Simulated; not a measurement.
RbCdF$_{3}$ (cubic perovskite, Pm-3m) at seven volumes, plane-wave PAW PBEsol, scaled uniformly. One row is withheld.

```json
[
 {"V (Å³/atom)": "15.619", "P (GPa)": "7.41", "gap on the k-mesh (eV)": "3.12"},
 {"V (Å³/atom)": "16.134", "P (GPa)": "4.48", "gap on the k-mesh (eV)": "3.10"},
 {"V (Å³/atom)": "16.649", "P (GPa)": "?", "gap on the k-mesh (eV)": "?"},
 {"V (Å³/atom)": "17.164", "P (GPa)": "-0.01", "gap on the k-mesh (eV)": "3.05"},
 {"V (Å³/atom)": "17.679", "P (GPa)": "-1.72", "gap on the k-mesh (eV)": "3.03"},
 {"V (Å³/atom)": "18.194", "P (GPa)": "-3.15", "gap on the k-mesh (eV)": "2.99"},
 {"V (Å³/atom)": "18.709", "P (GPa)": "-4.34", "gap on the k-mesh (eV)": "2.96"}
]
```

Q: Fit the shown pressures and predict the withheld one.

A: P = (3/2)B₀(x^(7/2) − x^(5/2))[1 + (3/4)(B′ − 4)(x − 1)] with x = (V₀/V)^(2/3). Least squares on the six rows gives V₀ = 17.161 Å³/atom, B₀ = 62.3 GPa, B′ = 4.97. At V = 16.649, x = 1.0204 and P = 2.03 GPa. The run itself gave 2.04 GPa.

Q: Do the same for the gap.

A: A parabola in y = ln(V/V₀) gives E_g = 3.05 + (-0.9)y + (-2)y² eV; at y = -0.0303 that is 3.08 eV. The run gave 3.08 eV.

The workflow started from a Materials Project entry (that database holds measured and hypothetical structures alike); the Crystallography Open Database copy checked does not list it. Its standing as an ambient phase is unchecked. The PBEsol relaxation kept the symmetry of its start; whether a distortion lowers the energy is not shown. Spin–orbit coupling is left out wherever it is not named.

Potentials: the later of the program's two PAW sets.
